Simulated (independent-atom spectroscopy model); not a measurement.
Simulated for a thin foil from relativistic binary-encounter-Bethe cross sections with tabulated yields, Coster-Kronig feeding and branching; no absorption or detector response. Only a fixed set of main lines is modelled (Kα, Kβ; from Sc Lℓ, Lη, Lα, Lβ1-4,6,15, Lγ1-3; from Gd Mα and Mβ, which are rough), and Siegbahn partners within 80 eV are merged at their weighted mean. Lines under 0.5 % are left out. Conditions: 300 keV beam, spectrum up to 40 keV.

Q: Which composition gives this spectrum?

```
energy (keV)  relative intensity
       0.277                73.4
       0.743                 6.5
       0.760                 1.6
       0.851                86.7
       0.868                23.9
       0.940                 4.6
       1.686                 3.9
       1.762                 1.5
       1.922               100.0
       1.996                42.7
       2.035                0.61
       2.068                 6.4
       2.078                0.51
       2.347                0.87
       7.472                98.2
       8.265                13.3
      14.933                60.8
      16.734                 9.8
      17.013                 1.3
```

In this model the signal per atom, relative to the largest, is 0.367 for the peak at 0.277, 0.982 for the peak at 7.472, 1.00 for the peak at 1.922.

A. YNiC₂
B. Y₂NiC
C. Y₂Ni₃C₃
D. Y₄Ni₁₃C₄

A: A. Assignments: 0.277 C Kα1,2, 0.743 Ni Lℓ, 0.760 Ni Lη, 0.851 Ni Lα1,2, 0.868 Ni Lβ1, 0.940 Ni Lβ3,4, 1.686 Y Lℓ, 1.762 Y Lη, 1.922 Y Lα1,2, 1.996 Y Lβ1, 2.035 Y Lβ6, 2.068 Y Lβ3,4, 2.078 Y Lβ2,15, 2.347 Y Lγ2,3, 7.472 Ni Kα1,2, 8.265 Ni Kβ1,3, 14.933 Y Kα1,2, 16.734 Y Kβ1,3, 17.013 Y Kβ2. Intensity over signal per atom gives C 73.4/0.367 ≈ 200, Ni 98.2/0.982 ≈ 100, Y 100.0/1.00 ≈ 100, in the ratio 2 : 1 : 1.
